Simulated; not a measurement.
Crystals of one space group, with the same sites and like axis ratios (P6/mmm), relaxed and computed with DFT-PBE with PAW potentials.

| crystal | a (Å) | V (Å³/atom) | spin order, net moment (μB/atom) | B₀ by P(V) fit (GPa) | ΔH_f (eV/atom) |
|---|---|---|---|---|---|
| TiGe | 5.502 | 19.05 | not spin-polarised | 102 | -0.29 |
| VGe | 5.194 | 16.57 | moments vanished | 135 | -0.21 |
| GeMo | 5.411 | 18.32 | not spin-polarised | 156 | 0.05 |
| TaGe | 5.615 | 20.02 | not spin-polarised | 140 | -0.04 |
| GeW | 5.423 | 18.51 | not spin-polarised | 169 | 0.27 |

Constructed cells (a structure type filled with these elements, in neither database checked): TiGe, P6/mmm (Ti on 3f, Ge on 1a, Ge on 2d); VGe, P6/mmm (V on 3f, Ge on 1a, Ge on 2d); GeMo, P6/mmm (Mo on 3f, Ge on 1a, Ge on 2d); TaGe, P6/mmm (Ta on 3f, Ge on 1a, Ge on 2d); GeW, P6/mmm (W on 3f, Ge on 1a, Ge on 2d). Began spin-polarised and lost the moments: VGe, P6/mmm (V on 3f, Ge on 1a, Ge on 2d). All cells were relaxed under the symmetry of their starts (and spin orders); stability against distortions was not tested throughout. Rows with no word on spin ran without spin polarisation. Scalar-relativistic: spin–orbit coupling is off unless named, which matters more the heavier the elements.

Potentials: the later of the program's two PAW sets.

Formation energies count from the lowest solids of the elements computed at the same level, not from gases.
